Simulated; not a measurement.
## Nb started on a Si site and Nb started on a Si site, 4.36 Å apart on the ideal sites in 4H-SiC, 96 atoms, charge 0

All numbers below come from an electronic-structure code, DFT, PBEsol, PAW, plane waves.

Command:

```sh
dft run in.yaml --threads 4 --pin off --max-ram 42750MiB --runs-dir r --events-out ev --progress --plain --backend cuda --devices 0, --max-vram 37GiB
```

The input less its lattice and atoms:

```yaml
crystal:
  symmetry: { detect: false }
kpoints:
  mp_grid: { grid: [1, 1, 1], shift: [0.25, 0.25, 0.25] }
hamiltonian:
  xc: pbesol
scf:
  occupations: { method: fermi_dirac, width: 0.01 }
relax:
  f_tol: 0.03
  max_steps: 80
  escape_saddle: false
  adjacent_minimum: "off"
output:
  forces: true
  eigenvalues: true
  populations: true
  write_density: true
  write_potential: true
  elf: true
  volumetric_format: npy
```

Start:

```xyz
96
Lattice="9.2342 0.0000 0.0000 0.0000 10.6627 0.0000 0.0000 0.0000 10.0759" Properties=species:S:1:pos:R:3 pbc="T T T"
Si    9.2224    0.0041    5.0657
Si    3.0843    0.0144    5.0428
Si    1.5554    2.6715    5.0161
Si    9.2177    5.3244    5.0547
Si    6.1220    0.0068    5.0389
Si    4.5926    2.6218    5.0517
Si    1.5480    7.9876    5.0411
Si    7.7028    2.6674    5.0514
Si    6.1508    5.3088    5.0409
Si    4.6139    8.0101    5.0288
Si    7.6956    7.9801    5.0410
Si    0.0309    1.7700    2.4959
Si    1.5099    4.4602    2.5143
Si    0.0248    7.0748    2.5319
Si    6.1109    1.7504    2.5085
Si    4.6169    4.4492    2.5188
Si    3.0616    7.0839    2.5271
Si    1.5225    9.7932    2.5039
Si    7.6600    4.4360    2.4966
Si    6.1318    7.1117    2.5308
Si    4.6394    9.7654    2.5148
Si    7.7046    9.7575    2.5229
Si    1.5095    0.8933    7.5809
Si    9.2064    3.5212    7.5382
Si    4.5998    0.9008    7.5539
Si    3.0606    3.5980    7.5536
Si    1.5246    6.1975    7.5544
Si    0.0256    8.8912    7.5475
Si    7.7009    0.8886    7.5898
Si    6.1246    3.5399    7.5523
Si    4.6127    6.1899    7.5921
Si    3.0705    8.8958    7.5048
Si    7.6673    6.2290    7.5624
Si    6.1715    8.8831    7.5467
Si    0.0258    0.0178    0.0304
Si    3.0584    0.0042   10.0677
Si    1.5419    2.6531   10.0752
Si    9.1808    5.3201   10.0558
Si    6.1426   10.6399    0.0094
Si    4.5910    2.6631   10.0693
Si    3.0852    5.3556    0.0377
Si    1.5676    7.9814   10.0744
Si    7.6774    2.6654    0.0031
Si    6.1590    5.3510    0.0230
Si    4.6389    7.9844   10.0515
Si    7.6650    8.0061   10.0597
Nb    3.0973    5.3660    5.0261
Nb    3.0666    1.7730    2.5115
C     0.0125    0.0009    1.8734
C     3.0790    0.0081    1.9140
C     1.5562    2.7179    1.9143
C     0.0358    5.3079    1.8848
C     6.1479    0.0144    1.8640
C     4.6393    2.6353    1.9164
C     3.0407    5.3394    1.8391
C     1.5384    8.0043    1.8755
C     7.6969    2.6509    1.9111
C     6.1636    5.3149    1.8879
C     4.5541    7.9688    1.8959
C     7.6947    8.0280    1.8792
C     0.0053    0.0011    6.9484
C     3.0886   10.6549    6.9156
C     1.5388    2.6689    6.9116
C     0.0184    5.2963    6.9004
C     6.1512    0.0112    6.9124
C     4.6348    2.7026    6.9302
C     3.0888    5.3090    6.9272
C     1.5306    8.0129    6.9186
C     7.7012    2.6483    6.9247
C     6.1315    5.3261    6.9176
C     4.5674    8.0057    6.9280
C     7.6906    7.9424    6.9345
C     0.0113    1.7794    4.4070
C     3.0763    1.8130    4.4415
C     1.4944    4.4293    4.4325
C     9.2233    7.0702    4.3996
C     6.1565    1.7687    4.4436
C     4.5941    4.4898    4.4111
C     3.0646    7.1284    4.4165
C     1.5354    9.7707    4.4099
C     7.6728    4.4378    4.3967
C     6.1512    7.1242    4.4173
C     4.5841    9.7667    4.4197
C     7.7277    9.7536    4.3975
C     1.5505    0.9078    9.4643
C     0.0504    3.5624    9.4416
C     4.6410    0.8543    9.4299
C     3.0917    3.5533    9.4766
C     1.5620    6.2360    9.4769
C     0.0027    8.8942    9.4352
C     7.7169    0.8682    9.4673
C     6.1553    3.5676    9.4324
C     4.6203    6.2137    9.4741
C     3.0993    8.9502    9.4419
C     7.6935    6.2143    9.4612
C     6.1622    8.9005    9.4629
```

Steps:

```
 step  energy less the first (eV)  largest force component (eV/Å)
start                       0.000                           4.937
    1                      -3.706                           1.256
    2                      -3.871                           1.696
    3                      -4.281                           0.384
    4                      -4.336                           0.112
    5                      -4.339                           0.035
    6                      -4.339                           0.027
```

End:

```xyz
96
Lattice="9.2342 0.0000 0.0000 0.0000 10.6627 0.0000 0.0000 0.0000 10.0759" Properties=species:S:1:pos:R:3 pbc="T T T"
Si    9.2165   10.6569    5.0422
Si    3.0850   10.6252    5.0800
Si    1.5097    2.6248    5.0633
Si    9.2202    5.3350    5.0347
Si    6.1692   10.6548    5.0423
Si    4.6676    2.5933    5.0833
Si    1.5018    8.0332    5.0419
Si    7.6996    2.6659    5.0332
Si    6.1874    5.3287    5.0379
Si    4.6395    8.0295    5.0439
Si    7.6888    7.9919    5.0403
Si    9.1936    1.7718    2.5212
Si    1.4738    4.4709    2.4855
Si    9.2145    7.1141    2.5177
Si    6.1669    1.7680    2.5156
Si    4.6849    4.4498    2.4902
Si    3.0716    7.1341    2.5128
Si    1.5160    9.7442    2.5255
Si    7.6931    4.4452    2.5182
Si    6.1605    7.1146    2.5192
Si    4.6275    9.7548    2.5163
Si    7.6929    9.7753    2.5231
Si    1.5302    0.8811    7.5601
Si    9.2150    3.5640    7.5497
Si    4.6171    0.8776    7.5602
Si    3.0742    3.5496    7.5613
Si    1.5263    6.2270    7.5679
Si    9.2262    8.8901    7.5643
Si    7.6907    0.8926    7.5607
Si    6.1644    3.5640    7.5617
Si    4.6321    6.2335    7.5780
Si    3.0704    8.8693    7.5689
Si    7.6949    6.2292    7.5531
Si    6.1563    8.8906    7.5637
Si    9.2304    0.0018    0.0046
Si    3.0803   10.6438   10.0626
Si    1.5065    2.6750   10.0271
Si    9.2171    5.3420   10.0641
Si    6.1546    0.0008    0.0054
Si    4.6273    2.6592   10.0477
Si    3.0807    5.3322    0.0105
Si    1.5285    7.9964    0.0057
Si    7.6855    2.6720   10.0758
Si    6.1667    5.3440   10.0714
Si    4.6195    8.0008    0.0089
Si    7.6894    8.0052    0.0040
Nb    3.1264    5.3167    4.9314
Nb    3.0203    1.8062    2.5711
C     9.2297   10.6626    1.8912
C     3.0719   10.5402    1.8537
C     1.3930    2.7379    1.8091
C     9.1989    5.3620    1.8662
C     6.1571   10.6604    1.8888
C     4.7019    2.6942    1.8319
C     3.0842    5.3228    1.9328
C     1.5146    7.9757    1.8886
C     7.6813    2.6700    1.8876
C     6.1862    5.3648    1.8729
C     4.6244    7.9857    1.8917
C     7.6883    8.0121    1.8903
C     9.2242    0.0006    6.9295
C     3.0710   10.6403    6.9573
C     1.5193    2.6707    6.9476
C     9.2330    5.3360    6.9195
C     6.1575   10.6620    6.9290
C     4.6293    2.6671    6.9586
C     3.0844    5.3457    7.0023
C     1.5252    7.9982    6.9307
C     7.6883    2.6663    6.9180
C     6.1557    5.3361    6.9249
C     4.6198    8.0019    6.9326
C     7.6916    8.0009    6.9274
C     9.2174    1.7493    4.4119
C     3.0968    1.7458    4.6003
C     1.4192    4.3484    4.3436
C     9.2234    7.1046    4.4103
C     6.1861    1.7498    4.4096
C     4.7840    4.3162    4.3460
C     3.0585    7.2843    4.3834
C     1.5194    9.7963    4.4218
C     7.7047    4.4409    4.4129
C     6.1498    7.1009    4.4130
C     4.6318    9.7894    4.4145
C     7.6916    9.7566    4.4156
C     1.5353    0.8850    9.4516
C     9.2054    3.5726    9.4268
C     4.6170    0.8797    9.4505
C     3.0734    3.5519    9.4595
C     1.5341    6.2192    9.4646
C     9.2287    8.8897    9.4559
C     7.6913    0.8944    9.4553
C     6.1603    3.5703    9.4441
C     4.6230    6.2250    9.4705
C     3.0722    8.8645    9.4511
C     7.6919    6.2357    9.4383
C     6.1532    8.8908    9.4549
```

The run converged.

Time: 12 s of wall time on one NVIDIA H100 with 4 processor threads, on a host shared with other runs; peak host memory 1.5 GiB.

**Question.** How much energy did the relaxation gain, and which atom moved most?

**Answer.** 4.34 eV in 6 steps, from a start with small random displacements; atom 78 (C) moved 0.27 Å, the median atom 0.04 Å (drift of the whole cell removed).

The run had no spin, and a state with a moment may lie lower. The one k point has no symmetry partners, which can distort the end along one axis.
